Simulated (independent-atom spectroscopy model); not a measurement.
Cs₂HfF₆: X-ray fluorescence

Material: Cs₂HfF₆, density 5.244 g/cm³ (from a cell in the Crystallography Open Database). Simulated primary fluorescence of a thick homogeneous sample (Sherman equation, xraylib cascade cross sections); no secondary enhancement or detector response. Only a fixed set of main lines is modelled (Kα, Kβ; from Sc Lℓ, Lη, Lα, Lβ1-4,6,15, Lγ1-3; from Gd Mα and Mβ, which are rough), and Siegbahn partners within 80 eV are merged at their weighted mean. Lines under 1 keV or 0.3 % are left out.

Conditions: 12 keV photons, incidence 90°, take-off 30° from the surface.

```tsv
energy (keV)	assignment	relative intensity	depth (μm)
1.645	Hf Mα1,2	2.0	0.39
1.699	Hf Mβ	0.56	0.35
3.795	Cs Lℓ	0.48	1.5
4.285	Cs Lα1,2	16.3	2.0
4.620	Cs Lβ1	10.8	2.3
4.690	Cs Lβ3,4	5.2	2.4
4.935	Cs Lβ2,15	3.4	2.7
5.281	Cs Lγ1	1.4	1.9
5.549	Cs Lγ2,3	0.88	1.8
6.960	Hf Lℓ	3.5	2.7
7.893	Hf Lα1,2	100.0	3.4
8.139	Hf Lη	1.7	3.7
8.905	Hf Lβ4	9.5	4.3
9.023	Hf Lβ6	1.4	4.5
9.023	Hf Lβ1	77.9	4.5
9.163	Hf Lβ3	12.9	4.6
9.346	Hf Lβ2,15	23.9	4.7
10.516	Hf Lγ1	14.9	4.7
10.866	Hf Lγ2,3	5.6	4.5
```

The depth is the 1/e sampling depth of each line in this geometry.

Question: How do the shares of the listed intensity compare with the atomic fractions?

Answer: Hf: 86.8 % of the intensity, 11.1 % of the atoms; Cs: 13.2 % of the intensity, 22.2 % of the atoms. Excitation, fluorescence yield and absorption in the matrix differ from line to line. No peak is listed for F (not excited, outside the range or under the cut).
